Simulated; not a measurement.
**CmFeSi (BaPtSb-type structure)**

The computed numbers are results of PBEsol, scalar-relativistic (collinear spin) in a plane-wave PAW code at 420 eV, 10×10×8 k-mesh, Gaussian smearing of 0.05 eV. The datasets are the program's generated set soft_2.

Space group P-6m2 (No. 187). a = 4.012 Å, b = 4.012 Å, c = 3.779 Å, α = 90.00°, β = 90.00°, γ = 120.00°
```
atom  site  symmetry       x       y       z
  Cm    1a      -6m2  0.0000  0.0000  0.0000
  Fe    1f      -6m2  0.6667  0.3333  0.5000
  Si    1d      -6m2  0.3333  0.6667  0.5000
```

The structure was built from a prototype; whether the compound forms in it isn't claimed.

Magnetic state: ferrimagnetic, site spin moments Cm 6.58; Fe -1.16 μB.

Question: Which orbitals carry the states at the Fermi level, and how many states are there?

Answer: Within 0.1 eV of it: Fe 3d 49 %, Cm 6d 18 %, Si 3p 17 % (shares among the projected shells). The density of states at the Fermi level is about 2.9 states/eV per cell, averaged over 0.3 eV.

Density of states (tetrahedra, averaged over 0.5 eV; states/eV per cell of 3 atoms; energy in eV from the Fermi level; projections on Löwdin-orthogonalised atomic orbitals, summed over sites):

```
    E  total  Cm 5f up  Cm 5f down  Fe 3d down  Fe 3d up  Si 3p  Cm 6d up  Cm 6d down
-7.60    2.5       0.0         0.0         0.1       0.1    0.0       0.3         0.3
-7.10    0.2       0.0         0.0         0.0       0.0    0.0       0.0         0.0
-6.60    0.0       0.0         0.0         0.0       0.0    0.0       0.0         0.0
-6.10    0.0       0.0         0.0         0.0       0.0    0.0       0.0         0.0
-5.60    0.0       0.0         0.0         0.0       0.0    0.0       0.0         0.0
-5.10    0.1       0.0         0.0         0.0       0.0    0.0       0.0         0.0
-4.60    0.8       0.0         0.0         0.0       0.0    0.3       0.1         0.1
-4.10    2.0       0.1         0.0         0.2       0.1    0.8       0.2         0.2
-3.60    1.1       0.1         0.0         0.2       0.1    0.4       0.1         0.1
-3.10    3.0       0.6         0.0         0.5       0.3    0.9       0.2         0.2
-2.60    7.5       4.8         0.0         0.8       0.4    0.8       0.2         0.2
-2.10   10.0       7.0         0.0         1.1       0.5    0.5       0.4         0.2
-1.60    5.6       0.7         0.1         2.9       0.5    0.5       0.3         0.3
-1.10    3.3       0.2         0.1         1.3       0.7    0.3       0.3         0.2
-0.60    4.2       0.2         0.1         0.6       2.2    0.3       0.3         0.2
-0.10    3.2       0.1         0.2         0.6       1.1    0.4       0.2         0.2
 0.40    3.2       0.1         0.4         0.3       1.2    0.5       0.2         0.4
 0.90    4.0       0.1         1.0         0.1       1.1    0.4       0.6         0.4
 1.40   10.1       0.0         8.4         0.3       0.3    0.2       0.4         0.3
 1.90    4.2       0.0         2.6         0.2       0.2    0.2       0.4         0.4
 2.40    1.1       0.0         0.4         0.1       0.1    0.1       0.1         0.3
 2.90    0.6       0.0         0.1         0.0       0.0    0.1       0.0         0.2
 3.40    0.7       0.0         0.0         0.0       0.2    0.1       0.4         0.1
 3.90    1.3       0.0         0.0         0.0       0.1    0.1       0.5         0.3
 4.40    1.9       0.0         0.0         0.0       0.1    0.3       0.8         0.4
 4.90    2.3       0.0         0.1         0.1       0.1    0.3       0.6         0.5
 5.40    2.4       0.0         0.1         0.1       0.1    0.3       0.5         0.6
 5.90    2.4       0.0         0.0         0.0       0.1    0.3       0.5         0.5
```

Without a U the 5f levels of Cm lie too near the Fermi level, so their share of the states there, and what hangs on it, is overstated. These numbers lack spin–orbit coupling. The run wasn't fully tested for a lower electronic state. Site moments are of spin, integrated over atomic spheres. The antiparallel order was set by the start and isn't a prediction.

Timing: a run of the calculation behind this (3 atoms in its input, 3 SCF iterations) took 46 s of wall time on 4 threads (processor not recorded). The program was a development build.
